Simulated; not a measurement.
An input:

Input:
```yaml
crystal:
  lattice:
    - [0.0, 6.5229035889, 11.4965553933]
    - [2.7285893685, 0.0, 11.4965553933]
    - [2.7285893685, 6.5229035889, 0.0]
  atoms:
    - { symbol: Rb, position: [0.8213768138, 0.8213768138, 0.1786231862] }
    - { symbol: Rb, position: [0.1786231862, 0.1786231862, 0.8213768138] }
    - { symbol: Rb, position: [0.4286231862, 0.4286231862, 0.0713768138] }
    - { symbol: Rb, position: [0.0713768138, 0.0713768138, 0.4286231862] }
    - { symbol: Ta, position: [0.0, 0.0, 0.0] }
    - { symbol: Ta, position: [0.25, 0.25, 0.25] }
    - { symbol: Cu, position: [0.5, 0.5, 0.5] }
    - { symbol: Cu, position: [0.75, 0.75, 0.75] }
    - { symbol: S, position: [0.5411468364, 0.8476070604, 0.1583035158] }
    - { symbol: S, position: [0.8476070604, 0.5411468364, 0.4529425875] }
    - { symbol: S, position: [0.4529425875, 0.1583035158, 0.8476070604] }
    - { symbol: S, position: [0.1583035158, 0.4529425875, 0.5411468364] }
    - { symbol: S, position: [0.7088531636, 0.4023929396, 0.0916964842] }
    - { symbol: S, position: [0.4023929396, 0.7088531636, 0.7970574125] }
    - { symbol: S, position: [0.7970574125, 0.0916964842, 0.4023929396] }
    - { symbol: S, position: [0.0916964842, 0.7970574125, 0.7088531636] }
kpoints:
  mp_grid: { grid: [6, 6, 6] }
  band_path:
    path:
      - [[0.0, 0.0, 0.0], [0.5, 0.0, 0.5], [1.0, 0.5, 0.5], [0.5, 0.5, 0.0], [0.0, 0.0, 0.0], [0.0, 0.3078281448, 0.3078281448]]  # Γ-Y-T-Z-Γ-Σ_0
      - [[1.0, 0.6921718552, 0.6921718552], [1.0, 0.5, 0.5]]  # U_0-T
      - [[0.5, 0.0, 0.5], [0.5, 0.2203369292, 0.7203369292]]  # Y-C_0
      - [[0.5, 0.7796630708, 0.2796630708], [0.5, 0.5, 0.0]]  # A_0-Z
      - [[0.0, 0.0, 0.0], [0.5, 0.5, 0.5]]  # Γ-L
      - [VBM, CBM]
    npoints: 7
basis: { xc_grid: 2 }
hamiltonian:
  xc: lda
  pseudopotentials: { kind: paw }
scf:
  n_extra_bands: 32
  convergence: { dr2_threshold: 0.0000000001 }
  occupations: { method: fixed }
checkpoint: { write: static.run }
output:
  forces: true
  stress: true
  eigenvalues: true
  cutoff_correction: 700 eV
  dos:
    e_range: [-15.0, 12.0]
    de: 0.05
    nscf_kmesh: { grid: [9, 9, 9] }
    projected: { site_lists: { cell: [Cu, Rb, S, Ta] } }
```

Q: How many symmetry operations and irreducible k-points will the run report?

A: 8 operations, 46 of 216 k-points.

Q: With a cutoff of 420 eV, how many plane waves at Γ?

A: 7983.

It took around 14 core-minutes (rough) on shared server cores.

Space group Fddd. The workflow started from a Materials Project entry (that database holds measured and hypothetical structures alike); the Crystallography Open Database files this formula in space group No. 70, but the cells were not matched. Its standing as an ambient phase is unchecked. Symmetry was held in the LDA relaxation; its stability against distortions is not shown here. No spin polarisation was allowed. Spin–orbit coupling is left out wherever it is not named.

Potentials: the later of the program's two PAW sets.

The program is a plane-wave DFT code.
